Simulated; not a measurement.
**YP (zincblende) under strain**

YP built on the zincblende prototype, relaxed with r2SCAN. It is cubic, F-43m (No. 216); conventional cell a = 6.290 Å, 31.10 Å³ an atom. Y is surrounded by 4 P at 2.72 Å; P is surrounded by 4 Y at 2.72 Å.

The axes x, y and z are those of this cell:
```yaml
crystal:
  lattice:
    - [0.00000, 3.14490, 3.14490]
    - [3.14490, 0.00000, 3.14490]
    - [3.14490, 3.14490, 0.00000]
  atoms:
    - { symbol: Y, position: [0.00000, 0.00000, 0.00000] }
    - { symbol: P, position: [0.25000, 0.25000, 0.25000] }
```

Unstrained: With PBE the gap is 1.642 eV and direct, at X. The lowest empty level at W lies only 27 meV higher, so the place of the conduction bottom isn't settled. The r2SCAN gap is direct at X: 1.939 eV. The lowest empty level at W lies only 36 meV higher, so the place of the conduction bottom isn't settled. HSE06 gives a direct gap of 2.373 eV at X. Meshes: PBE 8×8×8, r2SCAN 8×8×8, HSE06 6×6×6. Strains are changes of length per length, and xy shears are angles. After each strain the atoms were relaxed again with r2SCAN within the symmetry that the strain leaves, so tilts or polar shifts that break it weren't tested; points keep the names that they have in the unstrained zone. The cell comes from a prototype generator: it can be a known phase or a hypothetical one. Spin polarisation is off.

Changes of the least gap in eV (an overlap counts as a negative gap):

| strain | volume change (%) | space group | PBE | r2SCAN | HSE06 | G0W0@PBE (mesh) | energy rise, r2SCAN (meV/atom) |
| --- | --- | --- | --- | --- | --- | --- | --- |
| epitaxial +2.5 % in the plane normal to [111], free normal strain -3.32 % | +1.6 | R3m | -0.047 | -0.052 | -0.066 | -0.07 | 8.1 |
| epitaxial -2.0 % in the xy plane, free normal strain +3.13 % | -1.0 | I-4m2 | -0.214 | -0.220 | -0.232 | -0.22 | 2.4 |
| xy shear, engineering strain (angle) +2.5 % | 0.0 | Imm2 | -0.062 | -0.066 | -0.072 | -0.07 | 0.9 |
| uniaxial +2.5 % along [111] | +2.5 | R3m | -0.012 | -0.015 | -0.018 | -0.01 | 5.0 |
| uniaxial -4.0 % along z | -4.0 | I-4m2 | -0.157 | -0.158 | -0.170 | -0.17 | 9.8 |

Unstrained, G0W0@PBE with 259 empty bands, a screening cutoff of 150 eV and a 4×4×4 mesh gives 2.40 eV on its mesh; the band count follows the volume. No extrapolation in bands, cutoff or mesh was made for G0W0.

Epitaxial +2.5 % in the plane normal to [111], free normal strain -3.32 %. PBE: the gap goes from 1.642 to 1.595 eV (-0.047 eV); least and direct gap lie within 0.04 eV, so its kind isn't settled. r2SCAN: the gap goes from 1.939 to 1.887 eV (-0.052 eV); least and direct gap lie within 0.04 eV, so its kind isn't settled. HSE06: the gap goes from 2.373 to 2.307 eV (-0.066 eV). Stress change with r2SCAN, compression positive: xx -1.07, yy -1.07, zz -1.07, xy +0.53, xz +0.53, yz +0.53 GPa.

Epitaxial -2.0 % in the xy plane, free normal strain +3.13 %. HSE06: the gap goes from 2.373 to 2.141 eV (-0.232 eV). Stress change with r2SCAN, compression positive: xx +0.70, yy +0.70, zz +0.02 GPa.

Xy shear, engineering strain (angle) +2.5 %. HSE06: the gap goes from 2.373 to 2.301 eV (-0.072 eV). Stress change with r2SCAN, compression positive: xx 0.00, yy 0.00, zz -0.04, xy -0.40 GPa.

Uniaxial +2.5 % along [111], other directions held. HSE06: the gap goes from 2.373 to 2.355 eV (-0.018 eV). Stress change with r2SCAN, compression positive: xx -1.41, yy -1.41, zz -1.41, xy -0.30, xz -0.30, yz -0.30 GPa.

Uniaxial -4.0 % along z, other directions held. HSE06: the gap goes from 2.373 to 2.203 eV (-0.170 eV). Stress change with r2SCAN, compression positive: xx +2.49, yy +2.49, zz +2.57 GPa.

The meshes of the hybrids are coarse, so their gaps aren't converged to the digits shown.

Timing: 24 timed runs behind this (inputs of 2 atoms) took 2 s to 2.2 min of wall time each (median 24 s), on 4 threads of Intel Xeon at 2.5 GHz (Skylake/Cascade Lake). For example: PBE single point (6 runs), 2 to 4.6 s each; r2SCAN single point (6 runs), 4.5 to 10 s each; HSE06 single point (6 runs), 78 s to 2.1 min each. Launch command: `dft run input.yaml --threads 4 --pin off --max-ram 4608MiB --backend cpu --events-out ev --progress --plain --runs-dir out`. This isn't a like-for-like benchmark. The hosts were shared, and the program was a development build.
